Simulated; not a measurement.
Energy landscape near a BiSbPd₂ structure

All numbers below come from an electronic-structure code, DFT PBEsol, scalar-relativistic, plane waves, PAW.

Settings: cutoff 420 eV, Γ-centred mesh 12×12×6 on the computed 4-atom cell, Gaussian smearing of 0.10 eV; no spin polarisation.

Reference cell:

```
CELL_PARAMETERS angstrom
4.19009 0.00000 0.00000
-2.09504 3.62872 0.00000
0.00000 0.00000 5.69250
ATOMIC_POSITIONS crystal
Sb 0.66667 0.33333 0.00000
Bi 0.00000 0.00000 0.50000
Pd 0.33333 0.66667 0.75651
Pd 0.33333 0.66667 0.24349
```

Each variant moves atoms of this cell by the vectors given, if any (Å), and then applies a symmetric strain (tensor components, Cartesian axes). The reference cell isn't relaxed at this level. Energies are per atom at zero smearing, counted from the lowest variant. Pressure is positive in compression.

1. no strain; moves: Bi2 (0.045, 0.000, 0.000)
2. no strain; moves: Pd3 (0.106, 0.106, 0.010)
3. no strain; moves: Bi2 (0.150, 0.000, 0.000)
4. strain (xx yy zz yz xz xy, %) -3.13 -3.13 5.87 0.00 0.00 0.00; moves: Sb1 (0.000, 0.000, -0.222); Bi2 (0.000, 0.000, -0.052); Pd3 (0.000, 0.000, 0.119); Pd4 (0.000, 0.000, 0.155)
5. no strain; moves: Bi2 (0.000, 0.090, 0.000)

| variant | ΔE (meV/atom) | P (GPa) | largest force (eV/Å) | gap on mesh (eV) | space group |
| --- | --- | --- | --- | --- | --- |
| 1 | ? | ? | ? | ? | ? |
| 2 | 9.1 | -2.06 | 0.59 | 0 | P1 |
| 3 | 14.6 | -1.96 | 0.88 | 0 | Pm |
| 4 | 96.6 | 1.36 | 1.31 | 0 | P3m1 |
| 5 | 4.7 | -2.27 | 0.57 | 0 | Amm2 |

**Question.** Give the withheld rows.

**Answer.**
```csv
variant,ΔE (meV/atom),P (GPa),largest force (eV/Å),gap on mesh (eV),space group
1,0.0,-2.41,0.26,0,Pm
```

Spin-orbit coupling is left out, which matters for the bands of heavy elements.

Time and hardware: 5 timed runs behind this (PBEsol single point; inputs of 4 atoms) took 13 to 54 s of wall time each (median 37 s), on one thread (processor not recorded). The program was a development build.
